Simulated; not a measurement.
Problem. Band gap from LDA minus that from PBE+D3(BJ) (eV), each on its own relaxed cell (plane waves, PAW; no spin–orbit coupling, no Hubbard U), over 12 phases of the class «layered and molecular crystals»: what sign and size do you expect?

Solution. Mean -0.06 eV, median -0.03 eV, mean absolute 0.09 eV; eight in ten lie between -0.19 and 0.05 eV, and 25 % are above zero.

Some cases that may be named, with their rank among the 12 from the lowest: GeSe, Pnma (Ge on 4c, Se on 4c) -0.45 eV (rank 1); BN, P6_3/mmc (B on 2d, N on 2c) -0.20 eV (rank 2); MoSe2, P6_3/mmc (Mo on 2c, Se on 4f) -0.02 eV (rank 7); WSe2, P6_3/mmc (W on 2c, Se on 4f) -0.01 eV (rank 8); Te2Mo, P6_3/mmc (Te on 4f, Mo on 2c) 0.05 eV (rank 11); BeSnN2, R-3m (Be on 3a, Sn on 3b, N on 6c) 0.09 eV (rank 12).

The phases are those computed here (of each formula those with measured values and the lowest at some level), not a balanced benchmark, and neither functional is the truth. Pairs that end in unlike spin orders or unlike minima (c/a over 6 % apart, 30 % for weakly bound crystals), magnets with 4f shells, solids of gases and phases set aside for tests are left out.

BeSnN2 is counted in this class but isn't weakly bound: in this hypothetical cell Be and Sn both sit in octahedra of N, and the layers are bonded to each other (C33 is 447 GPa in LDA).

Typed or built starts, not in the databases checked: BeSnN2, R-3m (Be on 3a, Sn on 3b, N on 6c). Weakly bound layers, chains or molecules computed without a dispersion correction, so cells and soft constants are ill determined: GeSe, Pnma (Ge on 4c, Se on 4c) with LDA; BN, P6_3/mmc (B on 2d, N on 2c) with LDA; MoSe2, P6_3/mmc (Mo on 2c, Se on 4f) with LDA; WSe2, P6_3/mmc (W on 2c, Se on 4f) with LDA; Te2Mo, P6_3/mmc (Te on 4f, Mo on 2c) with LDA. Unstable at this level: BeSnN2, R-3m (Be on 3a, Sn on 3b, N on 6c) with LDA. All cells were relaxed under the symmetry of their starts (and spin orders); stability against distortions was not tested throughout. Named crystals with no word on spin ran without spin polarisation. Scalar-relativistic: spin–orbit coupling is off unless named, which matters more the heavier the elements.

Potentials: the earlier of the program's two PAW sets. The files were generated under PBE; for other functionals the program regenerates the frozen cores, and for LDA and PBEsol the local potential too.

The program is a plane-wave DFT code.
